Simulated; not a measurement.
Starting cell, hypothetical Ga (diamond):

```xyz
4
Lattice="0.0000 5.7579 5.7579 2.8790 2.8790 5.7579 2.8790 2.8790 0.0000" Properties=species:S:1:pos:R:3 pbc="T T T"
Ga     4.3184     4.3184     4.3184
Ga     4.3184     7.1974     7.1974
Ga     2.8790     2.8790     2.8790
Ga     2.8790     5.7579     5.7579
```

A phonon eigenvector at X = (0.5, 0.5, 0.0) is frozen into this cell: atom i moves by Q times the vector below, so Q is the largest atomic displacement, in Å. The cell is held. It is one choice among 2 degenerate patterns. (q is in reciprocal vectors of the primitive cell; the cell shown is doubled to hold the pattern.)

```json
[
 {"atom": "Ga1", "x": "0.000", "y": "1.000", "z": "0.000"},
 {"atom": "Ga2", "x": "0.000", "y": "-1.000", "z": "0.000"},
 {"atom": "Ga3", "x": "1.000", "y": "0.000", "z": "0.000"},
 {"atom": "Ga4", "x": "-1.000", "y": "0.000", "z": "0.000"}
]
```

All values below come from PBEsol (plane waves to 420 eV, PAW, scalar-relativistic). k mesh 14×14×14 (Γ-centred), Fermi-Dirac smearing 0.05 eV. E stands for the smeared free energy. With partly filled bands, energies and forces of such displacements shift with the k mesh and the smearing. Ga was placed on the diamond prototype; in this space group it isn't among the measured cells at hand, so it is a hypothetical phase, unless it forms under other conditions. Ga was relaxed with its symmetry unable to fall. ΔE is measured from the undisplaced structure. The last digit holds for this mesh only.

```tsv
Q (Å)	ΔE (meV/cell)
-0.660	-204.1
-0.550	withheld
-0.440	-104.1
-0.330	-62.5
-0.220	-29.3
-0.110	-7.6
0.000	0.0
0.110	-7.6
0.220	-29.3
0.330	-62.5
0.440	-104.1
0.550	withheld
0.660	-204.1
```

Q: Fit an even polynomial form (powers 2, 4, 6) to the given rows and predict ΔE at Q = 0.550.

A: Least squares on the 11 given rows: ΔE = (-631.2)·Q² + (571.1)·Q⁴ + (-454.1)·Q⁶, in meV/cell with Q in Å; root-mean-square residual 0.03 meV/cell. At 0.550 the fit gives -151.2 meV/cell; the calculation gives -152.1 meV/cell, so the interpolation is off by 0.9 (+0.6 %). The quadratic term alone would give -190.9 meV/cell: it is negative, as the undisplaced cell is unstable along this move.

(A displaced cell: forces are minus the slopes of the energy, force constants its curvatures, and phonons follow from these.)
